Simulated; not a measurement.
## V3Ga: computed property card

V$_{3}$Ga:
```xyz
8
Lattice="4.7224 0.0000 0.0000 0.0000 4.7224 0.0000 0.0000 0.0000 4.7224" Properties=species:S:1:pos:R:3 pbc="T T T"
V      2.3612     1.1806     0.0000
V      2.3612     3.5418     0.0000
V      1.1806     0.0000     2.3612
V      3.5418     0.0000     2.3612
V      0.0000     2.3612     1.1806
V      0.0000     2.3612     3.5418
Ga     2.3612     2.3612     2.3612
Ga     0.0000     0.0000     0.0000
```

Space group Pm-3n (No. 223), A15 (Cr3Si type); conventional cell a = b = c = 4.7224 Å, α = β = γ = 90.00°.

Method: PBEsol in a plane-wave PAW code. The cell and atoms are relaxed at this level. Other levels are named where they apply.

Cell and energy:

```
Item                                                           Value
-----------------------------------------------------  -------------
Volume per atom                                             13.16 Å³
Density                                                   7.02 g/cm³
Formation energy from the elements (no fitted shifts)  -0.20 eV/atom
```

Electronic structure:

```
Property                                                                   Result
------------------------------------  -------------------------------------------
Electronic character                                            metallic (no gap)
Density of states at the Fermi level  2.3 states/eV per atom (mean over ±0.08 eV)
Gap with spin–orbit coupling                                      none (metallic)
```

Magnetism:

```
Property                                           Value
--------------  ----------------------------------------
Magnetic order  non-magnetic (starting moments vanished)
```

Mechanics:

```
Property                                                                      Result
--------------------------------------------  --------------------------------------
Bulk modulus (Birch–Murnaghan fit)                                         1850 kbar
Pressure derivative B′                                                           4.1
Elastic constants (relaxed ions, GPa)               C11 = 261, C12 = 148, C44 = 32.3
Mechanical stability                          stable (all eigenvalues of C positive)
Hill bulk and shear moduli                                          186 and 40.4 GPa
Young's modulus                                                              113 GPa
Poisson's ratio                                                                 0.40
Debye temperature from the elastic constants                                   342 K
```

Phonons:

```
Property                                       Result
-----------------------------  ----------------------
Highest zone-centre frequency               264 cm^-1
Zone-centre stability          no imaginary mode at Γ
```

The first step of the workflow began from a Materials Project structure, measured or hypothetical; the Crystallography Open Database copy checked does not list it. Its standing as an ambient phase is unchecked. Symmetry was held in the PBEsol relaxation. The workflow began spin-polarised and lost its moments. As this level gives no gap, shear constants depend on the k-mesh and smearing (Fermi–Dirac, 0.1 eV here). As this level gives no gap, phonon frequencies hold no LO–TO term and depend on the k-mesh and smearing (Fermi–Dirac, 0.1 eV here). The references are the lowest solids computed at this level, not always the standard phases. Scalar-relativistic: spin–orbit coupling is off unless named, which matters more the heavier the elements.

Potentials: the later of the program's two PAW sets.
